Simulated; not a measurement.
Consider the following.

SnSb:
```cif
data_Sb4Sn4
_chemical_formula_sum 'Sn4 Sb4'
_space_group_name_H-M_alt 'Fm-3m'
_space_group_IT_number 225
_space_group_name_Hall '-F 4 2 3'
_cell_length_a 6.13539
_cell_length_b 6.13539
_cell_length_c 6.13539
_cell_angle_alpha 90.000
_cell_angle_beta 90.000
_cell_angle_gamma 90.000
loop_
_atom_site_label
_atom_site_type_symbol
_atom_site_symmetry_multiplicity
_atom_site_Wyckoff_symbol
_atom_site_fract_x
_atom_site_fract_y
_atom_site_fract_z
_atom_site_occupancy
Sn1 Sn 4 a 0.00000 0.00000 0.00000 1
Sb1 Sb 4 b 0.50000 0.50000 0.50000 1
```
(The calculation used a cell of 2 atoms; values per cell refer to that cell.)

This is the r²SCAN-relaxed structure.

Q: All from r²SCAN in a plane-wave PAW code, unless another level is named. Predict the electronic character.

A: metallic (no gap).

Q: Give the density of states at the Fermi level.

A: 0.36 states/eV per atom (mean over ±0.08 eV).

Q: And the formation energy from the elements (no fitted shifts)?

A: 0.024 eV/atom.

Q: What about the gap with spin–orbit coupling?

A: none (metallic).

The workflow started from an entry of the Crystallography Open Database (COD), which files this formula under 2 space groups. Its standing as an ambient phase is unchecked. The r²SCAN relaxation kept the symmetry of its start; of distortions, only those at the zone centre were tested. The references are the lowest solids computed at this level, not always the standard phases. Scalar-relativistic: spin–orbit coupling is off unless named, which matters more the heavier the elements.

Potentials: the later of the program's two PAW sets.
